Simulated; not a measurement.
Input:

Input:
```yaml
crystal:
  lattice:
    - [10.2061428069, 0.0, 0.0]
    - [0.0, 3.4268985402, 0.0]
    - [0.0, 0.0, 3.7660832484]
  atoms:
    - { symbol: Zr, position: [0.8811204763, 0.75, 0.7504776806] }
    - { symbol: Zr, position: [0.1188795237, 0.25, 0.2495223194] }
    - { symbol: Zr, position: [0.6188795237, 0.25, 0.2504776806] }
    - { symbol: Zr, position: [0.3811204763, 0.75, 0.7495223194] }
    - { symbol: O, position: [0.2165293548, 0.75, 0.4047764901] }
    - { symbol: O, position: [0.7834706452, 0.25, 0.5952235099] }
    - { symbol: O, position: [0.2834706452, 0.25, 0.9047764901] }
    - { symbol: O, position: [0.7165293548, 0.75, 0.0952235099] }
    - { symbol: O, position: [0.4744047392, 0.75, 0.2599117963] }
    - { symbol: O, position: [0.5255952608, 0.25, 0.7400882037] }
    - { symbol: O, position: [0.0255952608, 0.25, 0.7599117963] }
    - { symbol: O, position: [0.9744047392, 0.75, 0.2400882037] }
kpoints:
  mp_grid: { grid: [3, 8, 7] }
basis: { xc_grid: 2 }
hamiltonian:
  xc: lda
  pseudopotentials: { kind: paw }
scf:
  occupations: { method: gaussian, width: 0.01 }
relax:
  f_tol: 0.002
  max_steps: 60
  cell: { stress_tol: 0.03 }
output: { eigenvalues: true }
```

Output (shortened):

```
Pseudopotential: Zr, paw, valence charge 12
Pseudopotential: O, paw, valence charge 6
Functional definition: SPW92
Crystal: 12 atoms, lattice volume = 131.720 Å³
Basis set: ecut = 420 eV, 2577 PW (Γ), exchange–correlation on 144×48×54 points (8 copies of the dense FFT grid, shifted against one another)
Bands: 60, of which v1, the nominal top of the filled ones, is band 48 counted from 1 (47 counted from 0)
Symmetry: 8 space group operations
Space group: Pnma (ITA 62), of the structure as read, at distance tolerance 5.1e-5 Å
k-points: 40 of 168
SCF iter   1: F=—  HF=-20774.393408 eV  |F-HF|=—  |Δ(HF+E_count)|=         —  Δρ=1.85e-2  dr2=3.96e-1  ethr=1.77e-3  ⟨swp⟩=6.0  Hψ=9078  notcnv=0  defer=24
preconditioner: auto → Resta (q_TF=auto, 2.588 Å⁻¹)
SCF iter   2: F=—  HF=-20774.302076 eV  |F-HF|=—  |Δ(HF+E_count)|=   9.13e-2  Δρ=5.80e-3  dr2=1.87e-2  ethr=4.12e-4  ⟨swp⟩=2.0  Hψ=4129  notcnv=0  defer=233
SCF iter   3: F=—  HF=-20774.297605 eV  |F-HF|=—  |Δ(HF+E_count)|=   4.47e-3  Δρ=2.58e-3  dr2=4.51e-3  ethr=1.95e-5  ⟨swp⟩=2.0  Hψ=3598  notcnv=0  defer=233
SCF iter   4: F=—  HF=-20774.296416 eV  |F-HF|=—  |Δ(HF+E_count)|=   1.19e-3  Δρ=3.40e-4  dr2=1.43e-4  ethr=4.70e-6  ⟨swp⟩=3.0  Hψ=3707  notcnv=0  defer=233
SCF iter   5: F=—  HF=-20774.296392 eV  |F-HF|=—  |Δ(HF+E_count)|=   2.36e-5  Δρ=6.13e-5  dr2=4.37e-6  ethr=1.49e-7  ⟨swp⟩=2.7  Hψ=4001  notcnv=0  defer=233
SCF iter   6: F=—  HF=-20774.296393 eV  |F-HF|=—  |Δ(HF+E_count)|=   6.61e-7  Δρ=5.67e-5  dr2=3.67e-6  ethr=4.55e-9  ⟨swp⟩=2.0  Hψ=3495  notcnv=0  defer=233
SCF iter   7: F=-20774.296392 eV  HF=-20774.296392 eV  |F-HF|=1.14e-8  |Δ(HF+E_count)|=   7.58e-7  Δρ=8.13e-6  dr2=4.78e-8  ethr=1.04e-10  ⟨swp⟩=9.9  Hψ=11290  notcnv=0
SCF 1 converged in 7 iterations: F = -20774.296392 eV  dr2 = 4.78e-8
relax step   1: F+E_penalty+E_count = -20774.29639240 eV  Δ(F+E_penalty+E_count) = +0.000e0 eV  max|allowed force component| = 8.468e-4 eV/Å  Δτ_max = 0.0000 Å  P = -0.010 GPa  Ω = 131.720 Å³  (7 SCF iters, dr2 threshold 1.00e-7 eV, accepted)
Crystal: 12 atoms, lattice volume = 131.720 Å³
iter 1 solved again at ethr=5.19e-9 eV; its pass at ethr=3.10e-3 eV (dr2=4.98e-6 eV) is discarded
SCF iter   1: F=—  HF=-20774.296392 eV  |F-HF|=—  |Δ(HF+E_count)|=         —  Δρ=8.16e-6  dr2=4.79e-8  ethr=5.19e-9  ⟨swp⟩=4.6  Hψ=17515  notcnv=0
preconditioner: auto → Resta (q_TF=auto, 2.588 Å⁻¹)
SCF iter   2: F=—  HF=-20774.296392 eV  |F-HF|=—  |Δ(HF+E_count)|=   3.41e-7  Δρ=4.51e-6  dr2=1.72e-8  ethr=4.98e-11  ⟨swp⟩=2.4  Hψ=3930  notcnv=0
SCF iter   3: F=—  HF=-20774.296392 eV  |F-HF|=—  |Δ(HF+E_count)|=   9.46e-9  Δρ=2.85e-6  dr2=9.28e-9  ethr=1.79e-11  ⟨swp⟩=2.0  Hψ=3362  notcnv=0
SCF iter   4: F=—  HF=-20774.296392 eV  |F-HF|=—  |Δ(HF+E_count)|=  9.79e-10  Δρ=4.67e-7  dr2=1.79e-10  ethr=9.66e-12  ⟨swp⟩=2.0  Hψ=3426  notcnv=0
SCF iter   5: F=-20774.296392 eV  HF=-20774.296392 eV  |F-HF|=7.28e-12  |Δ(HF+E_count)|=  1.09e-11  Δρ=1.41e-7  dr2=2.22e-11  ethr=1.00e-12  ⟨swp⟩=4.1  Hψ=7668  notcnv=0
SCF 2 converged in 5 iterations: F = -20774.296392 eV  dr2 = 2.22e-11
relax step   2: F+E_penalty+E_count = -20774.29639241 eV  Δ(F+E_penalty+E_count) = -6.905e-9 eV  max|allowed force component| = 8.408e-4 eV/Å  Δτ_max = 0.0000 Å  P = -0.010 GPa  Ω = 131.720 Å³  stress off target by 1.83e-2 GPa  SCF on the basis re-selected at …
basis re-selected at this cell: Δ(F+E_penalty+E_count) = -6.905e-9 eV, ΔP =  0.000 GPa vs the last step
the relaxation is at rest under the 8 symmetry operations that the run kept from its start: a minimum is not shown …
SCF converged after 5 iterations
Stability not checked: this state was not tested for a lower state beside it, because too few of the mixer's solves of this state at the end of the SCF gave a …
Free energy (F): -20774.296392 eV
Harris-Foulkes:  -20774.296392 eV  (|F-HF|=7.28e-12)
Internal energy: -20774.296392 eV  (E = F + TS)
E sigma→0 (E₀):  -20774.296392 eV
Fermi energy:    13.010758 eV
--- Per-component energies (eV) ---
  E_band       = -277.998098
  E_kinetic    = 2750.852381
  E_local      = -4650.429509  (includes V_loc(G=0)·N_el)
  E_nonlocal   = 718.641500
  E_hartree    = 1524.612471
  E_xc         = -1233.366229
  E_vxc        = -1523.173990  (∫ρ·V_xc dr)
  E_paw        = -12570.097785  (= ΣΔE_a)
  E_vpaw       = -623.134136  (= ΣTr[D̂ρ^β])
  E_aug_tail   = 0.020486  (compensation charges beyond the density's cutoff)
  E_ewald      = -7316.786683
  E_core_change = 2.256976  (= ΣΔE_core)
  E_smearing   =  0.000000  (= −TS)
  E_closure    = 0.000000  (closes the sum)
  Σ components = -20774.296392   (vs F -20774.296392, Δ=0.00e0)
  [band-id]    e_kinetic+e_local+e_nonlocal+2·e_hartree+e_vxc+e_vpaw+e_augmentation_tail = -277.998326   (vs E_band -277.998098, Δ=-2.28e-4)
--- Forces (eV/Å), atoms counted from 1 ---
  atom   1  Zr     0.00036106     0.00000000    -0.00039162
  atom   2  Zr    -0.00036106     0.00000000     0.00039162
  atom   3  Zr    -0.00036106     0.00000000    -0.00039162
  atom   4  Zr     0.00036106     0.00000000     0.00039162
  atom   5  O      0.00084084     0.00000000     0.00061675
  atom   6  O     -0.00084084     0.00000000    -0.00061675
  atom   7  O     -0.00084084     0.00000000     0.00061675
  atom   8  O      0.00084084     0.00000000    -0.00061675
  atom   9  O     -0.00029299     0.00000000    -0.00022245
  atom  10  O      0.00029299     0.00000000     0.00022245
  atom  11  O      0.00029299     0.00000000    -0.00022245
  atom  12  O     -0.00029299     0.00000000     0.00022245
  max |Σ_I F_I| component: 2.17e-19 eV/Å
--- Stress (GPa, compression-positive) ---
       -0.008382       0.000000       0.000000
        0.000000      -0.018316       0.000000
        0.000000       0.000000      -0.002751
  P = ⅓ Tr σ = -0.0098 GPa (-0.098 kbar)
--- Band table (eV; the first three rows and the last of 40) ---
  k-point 0: bands = ["-35.8965", "-35.8718", "-35.8528", "-35.8279", "-14.6386", "-14.3320", "-14.2429", "-14.1389", "-14.0202", "-14.0177", "-13.9815", "-13.9140", "-13.8810", "-13.8773", "-13.8528", "-13.8123", "-6.2258", "-5.4339", "-4.9041", "-4.9015", …
  k-point 1: bands = ["-35.8912", "-35.8689", "-35.8518", "-35.8294", "-14.6005", "-14.4098", "-14.2967", "-14.1991", "-14.0192", "-13.9772", "-13.9710", "-13.9547", "-13.9100", "-13.8814", "-13.8802", "-13.8184", "-6.0413", "-5.4237", "-4.9265", "-4.8058", …
  k-point 2: bands = ["-35.8775", "-35.8620", "-35.8501", "-35.8346", "-14.5461", "-14.5185", "-14.4196", "-14.3114", "-14.1316", "-13.9842", "-13.9767", "-13.9427", "-13.9204", "-13.9001", "-13.8794", "-13.8369", "-5.5854", "-5.3898", "-5.0470", "-4.6324", …
  k-point 39: bands = ["-35.8222", "-35.8222", "-35.8222", "-35.8222", "-14.6659", "-14.6659", "-14.5985", "-14.5985", "-14.2153", "-14.2153", "-14.1419", "-14.1419", "-14.0391", "-14.0391", "-14.0317", "-14.0317", "-4.7811", "-4.7811", "-4.6616", "-4.6616", …
--- Relaxed structure (1 steps of the walk, 1 accepted, 1 SCFs on fresh bases) ---
  F+E_penalty+E_count = -20774.29639241 eV   max|allowed force component| = 8.408e-4 eV/Å   (the final SCF, on the basis selected at the relaxed cell)
  cell:  # Å, volume = 131.7203 Å³
    - [10.2061428069, 0.0, 0.0]
    - [0.0, 3.4268985402, 0.0]
    - [0.0, 0.0, 3.7660832484]
  atoms:
    - { symbol: Zr, position: [0.8811204763, 0.75, 0.7504776806] }
    - { symbol: Zr, position: [0.11887952370000002, 0.25, 0.24952231939999997] }
    - { symbol: Zr, position: [0.6188795237, 0.25, 0.2504776806] }
    - { symbol: Zr, position: [0.3811204763, 0.75, 0.7495223194] }
    - { symbol: O, position: [0.2165293548, 0.75, 0.40477649009999994] }
    - { symbol: O, position: [0.7834706452000001, 0.25, 0.5952235099] }
    - { symbol: O, position: [0.2834706452, 0.25, 0.9047764901] }
    - { symbol: O, position: [0.7165293548, 0.75, 0.0952235099] }
    - { symbol: O, position: [0.4744047392, 0.75, 0.2599117963] }
    - { symbol: O, position: [0.5255952608, 0.25, 0.7400882037] }
    - { symbol: O, position: [0.025595260800000002, 0.25, 0.7599117962999999] }
    - { symbol: O, position: [0.9744047392000001, 0.75, 0.2400882037] }
```

Cost: very roughly 40 core-seconds on shared cores.

The first step of the workflow began from a Materials Project structure, measured or hypothetical; the Crystallography Open Database copy checked does not list it. It is not the phase usual at ambient conditions (space group No. 14). The cell was relaxed with LDA under the symmetry of its start; its stability against distortions is not shown here. The run is not spin-polarised. Spin–orbit coupling is left out wherever it is not named.

Potentials: the later of the program's two PAW sets.

The program is a plane-wave DFT code.
